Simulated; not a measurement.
Clean, relaxed (101) surface of VN2, space group I4/mcm (No. 140) (top face towards +c; atoms held fixed, by place in the list: 1, 2, 3, 4, 5, 6, 7):

```yaml
crystal:
  lattice:
    - [3.93005, 0.00000, 0.00000]
    - [1.57033, 3.60269, 0.00000]
    - [0.00000, 0.00000, 24.39656]
  atoms:
    - { symbol: N, position: [0.09131, 0.86416, 0.34841] }
    - { symbol: V, position: [0.28626, 0.28626, 0.36661] }
    - { symbol: N, position: [0.70837, 0.48122, 0.38481] }
    - { symbol: N, position: [0.57867, 0.80581, 0.41511] }
    - { symbol: V, position: [0.00077, 0.00077, 0.43330] }
    - { symbol: N, position: [0.19573, 0.42287, 0.45150] }
    - { symbol: N, position: [0.52032, 0.29317, 0.48180] }
    - { symbol: V, position: [0.70959, 0.70989, 0.50033] }
    - { symbol: N, position: [0.13344, 0.90386, 0.51886] }
    - { symbol: N, position: [0.00073, 0.22974, 0.54874] }
    - { symbol: V, position: [0.42113, 0.42076, 0.56834] }
    - { symbol: N, position: [0.61731, 0.83842, 0.58427] }
    - { symbol: N, position: [0.94166, 0.71203, 0.61383] }
    - { symbol: V, position: [0.12136, 0.17704, 0.63261] }
    - { symbol: N, position: [0.50578, 0.29334, 0.65274] }
```

Theory: DFT PBE, scalar-relativistic, plane waves, PAW. Plane waves to 420 eV, a k mesh through Γ of 8×8×1 on the computed 15-atom cell and Gaussian smearing (0.10 eV); no spin polarisation. A dipole correction removes the field between periodic images along c.

E_ads counts from the clean slab and the free adsorbate (spin-polarised where it has unpaired electrons); negative means bound. With the adsorbate the cell is lengthened along c to keep the vacuum.

**Question.** Ge (atom) is put at the hollow (N-N-V) at (0.19, 0.39) site, one adsorbate per 14.2 Å². What structure does it relax to?

**Answer.** E_ads = -3.82 eV. Contacts: Ge–N 1.82 Å, Ge–V 3.06 Å.

```
CELL_PARAMETERS angstrom
3.93005 0.00000 0.00000
1.57033 3.60269 0.00000
0.00000 0.00000 26.39656
ATOMIC_POSITIONS crystal
N 0.09131 0.86416 0.32201
V 0.28626 0.28626 0.33883
N 0.70837 0.48122 0.35565
N 0.57867 0.80581 0.38365
V 0.00077 0.00077 0.40047
N 0.19573 0.42287 0.41729
N 0.52032 0.29317 0.44530
V 0.71029 0.71234 0.46213
N 0.13360 0.90503 0.47954
N 0.00523 0.22907 0.50701
V 0.41760 0.42303 0.52646
N 0.61616 0.84444 0.54028
N 0.93650 0.71254 0.56770
V 0.10485 0.15519 0.58437
N 0.53740 0.33235 0.60089
Ge 0.52556 0.40199 0.66914
```

Each end is the local minimum or symmetric point that its start leads to. The slab is only 7.4 Å thick, so the energies aren't converged with thickness.

Spin polarisation was left out, and a magnetic state may lie lower.

Wall times, where recorded: PBE cell relaxation (6 atoms), 1.7 min on one thread; PBE single point, 5.2 min on 4 threads; PBE relaxation (3 runs, 15 to 16 atoms), 11 to 20 min each on 2 threads. They ran on various AMD EPYC, Arm Neoverse and Intel Xeon processors (where recorded). Launch command of the longest: `dft run input.yaml --threads 2 --pin off --max-ram 5120MiB --backend cpu --events-out ev --progress --plain --runs-dir out`. This isn't a like-for-like benchmark. Some hosts were shared, so the times are rough. The program was a development build.
